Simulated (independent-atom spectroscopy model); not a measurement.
Model calculation of the angle-resolved photoelectron peak ratio of a uniform film on a substrate, with effective attenuation lengths from TPP-2M inelastic mean free paths (nominal band gaps) corrected for elastic scattering by the single-scattering albedo, Dirac-Hartree-Slater cross sections, magic-angle geometry in the dipole approximation. Angles are from the surface normal. Film AlN (3.24 g/cm³) on Si (2.33 g/cm³), photon energy 1486.7 eV, peaks N 1s (film) and Si 2s (substrate).

Attenuation lengths: 2.26 nm for the film peak in the film, 2.70 nm for the substrate peak in the film and 2.75 nm in the substrate.

Question: The model is R = R∞·[1 − exp(−d/(L_f cos θ))]/exp(−d/(L_s cos θ)), with L_f and L_s the lengths of the film and substrate peaks in the film, and R∞ = 1.470 the ratio of the two bulk signals. How thick is the film?

```tsv
emission angle (°)	film/substrate ratio
0	0.219
10	0.222
20	0.234
30	0.255
40	0.290
45	0.316
50	0.350
55	0.396
```

Answer: d = 0.32 nm. At normal emission 1 − exp(−d/L_f) = 0.132 and exp(−d/L_s) = 0.888, which gives R ≈ 0.219.
